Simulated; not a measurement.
Data:

SnMo3C (anti-perovskite, Pm-3m), a = b = c = 4.2122 Å, α = β = γ = 90.00°.

This is the PBE-relaxed structure.

Problem. All from DFT-PBE with PAW potentials, unless another level is named. Predict the electronic character.

Solution. metallic (no gap).

Problem. What about the density of states at the Fermi level?

Solution. 0.81 states/eV per atom (mean over ±0.08 eV).

Problem. Give the gap with spin–orbit coupling.

Solution. none (metallic).

The start of the workflow was typed in or built on a structure type; neither database checked (COD, Materials Project) lists it. Whether it is the stable phase at ambient conditions was not checked. The cell was relaxed with PBE under the symmetry of its start; whether a distortion lowers the energy is not shown. No spin polarisation was allowed. Scalar-relativistic: spin–orbit coupling is off unless named, which matters more the heavier the elements.

Potentials: the earlier of the program's two PAW sets.
